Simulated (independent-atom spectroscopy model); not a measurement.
# Ion backscattering of GdAl

Material: GdAl, density 6.384 g/cm³ (from a DFT-relaxed cell). Simulated ion backscattering from a thin film (Rutherford cross sections with L'Ecuyer screening, mean atomic weights, no energy loss or resonances); ideal resolution, and atoms about as light as the ion give no peak.

Conditions: 2 MeV ⁴He ions, scattering angle 160°.

```csv
energy (keV),assignment,relative intensity,kinematic factor,cross section (b/sr)
1120,Al,4.0,0.5600,0.223
1812,Gd,100.0,0.9060,5.56
```

Question: How do the shares of the listed intensity compare with the atomic fractions?

Answer: Gd: 96.1 % of the intensity, 50.0 % of the atoms; Al: 3.9 % of the intensity, 50.0 % of the atoms. The Rutherford cross section grows roughly as Z².
